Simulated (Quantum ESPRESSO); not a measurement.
# TePb (Fm-3m) under strain

```
CELL_PARAMETERS angstrom
      0.00000     3.27089     3.27089
      3.27089     0.00000     3.27089
      3.27089     3.27089     0.00000
ATOMIC_POSITIONS crystal
  Te 0.00000 0.00000 0.00000
  Pb 0.50000 0.50000 0.50000
```
The cell was made here from a computed Materials Project entry: atoms relaxed in the unchanged cell (PBE without dispersion, pw.x of a modified build of Quantum ESPRESSO, symmetry kept). The parent is TePb in Fm-3m. Stability against distortions was not tested.

The last row's change in full: strained by +2 % along the cube axis and by -1 % across it, atoms relaxed (PBE, pw.x of Quantum ESPRESSO); the other rows go along the same path.

Method: field gradients by PBE PAW (JTH datasets; density from pw.x of Quantum ESPRESSO, gradients reconstructed from it by a script), 20 Ha, k-mesh 6×6×6 through Γ. Values are those of the named site's first atom. Cores are frozen. Te, Pb had no test against all-electron runs. Spin–orbit coupling is left out, a limit on Te, Pb. Static lattice: thermal averaging is not included.

Unchanged cell: Vzz Te (a.u.) = 0.000, Vzz Pb (a.u.) = 0.000.

How do these values move along the path (axial strain (%): -2, -1, +1, +2)?


```json
[
 {"axial strain (%)": "-2", "Vzz Te (a.u.)": "-0.111", "Vzz Pb (a.u.)": "-0.978"},
 {"axial strain (%)": "-1", "Vzz Te (a.u.)": "-0.052", "Vzz Pb (a.u.)": "-0.484"},
 {"axial strain (%)": "0", "Vzz Te (a.u.)": "0.000", "Vzz Pb (a.u.)": "0.000"},
 {"axial strain (%)": "+1", "Vzz Te (a.u.)": "0.047", "Vzz Pb (a.u.)": "0.474"},
 {"axial strain (%)": "+2", "Vzz Te (a.u.)": "0.088", "Vzz Pb (a.u.)": "0.938"}
]
```

As single numbers, gradients under 0.02 a.u. lie near what cutoff and mesh leave (some 0.003 a.u. in our sweeps); these rows share cutoff and mesh counts, so their differences are steadier.
